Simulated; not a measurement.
An input:

Input:
```yaml
crystal:
  lattice:
    - [3.7976714566, 0.0, 0.0]
    - [-1.8988357283, 3.2888799566, 0.0]
    - [0.0, 0.0, 6.9275542621]
  atoms:
    - { symbol: Ti, position: [0.0, 0.0, 0.0] }
    - { symbol: Te, position: [0.6666666667, 0.3333333333, 0.7543272182] }
    - { symbol: Te, position: [0.3333333333, 0.6666666667, 0.2456727818] }
kpoints:
  mp_grid: { grid: [12, 12, 6] }
  band_path:
    path:
      - [[0.0, 0.0, 0.0], [0.5, 0.0, 0.0], [0.3333333333, 0.3333333333, 0.0], [0.0, 0.0, 0.0], [0.0, 0.0, 0.5], [0.5, 0.0, 0.5], [0.3333333333, 0.3333333333, 0.5], [0.0, 0.0, 0.5]]  # Γ-M-K-Γ-A-L-H-A
      - [[0.5, 0.0, 0.5], [0.5, 0.0, 0.0]]  # L-M
      - [[0.3333333333, 0.3333333333, 0.5], [0.3333333333, 0.3333333333, 0.0]]  # H-K
    npoints: 12
hamiltonian:
  xc: r2scan
  pseudopotentials: { paw: { folder: ./paw }, kind: paw }
scf:
  n_extra_bands: 8
  convergence: { dr2_threshold: 0.0000000001 }
  occupations: { method: gaussian, width: 0.05 }
checkpoint: { write: metal.run }
output:
  forces: true
  stress: true
  eigenvalues: true
  cutoff_correction: 700 eV
  dos:
    e_range: [-15.0, 12.0]
    de: 0.05
    nscf_kmesh: { grid: [19, 19, 9] }
    projected: { site_lists: { cell: [Te, Ti] } }
```

Q: How many symmetry operations and irreducible k-points will the run report?

A: 12 operations, 100 of 864 k-points.

Q: With a cutoff of 500 eV, how many plane waves at Γ?

A: 2161.

It took roughly 2.8 core-minutes on shared server cores.

Space group P-3m1 (CdI2 type). The r²SCAN relaxation kept the symmetry of its start. The run is not spin-polarised. A crystal of weakly bound layers computed without a dispersion correction: the cell and the soft elastic constants depend strongly on that. Spin–orbit coupling is left out wherever it is not named.

Potentials: the earlier of the program's two PAW sets. The files were generated under PBE; for other functionals the program regenerates the frozen cores, and for LDA and PBEsol the local potential too.

The program is a plane-wave DFT code.
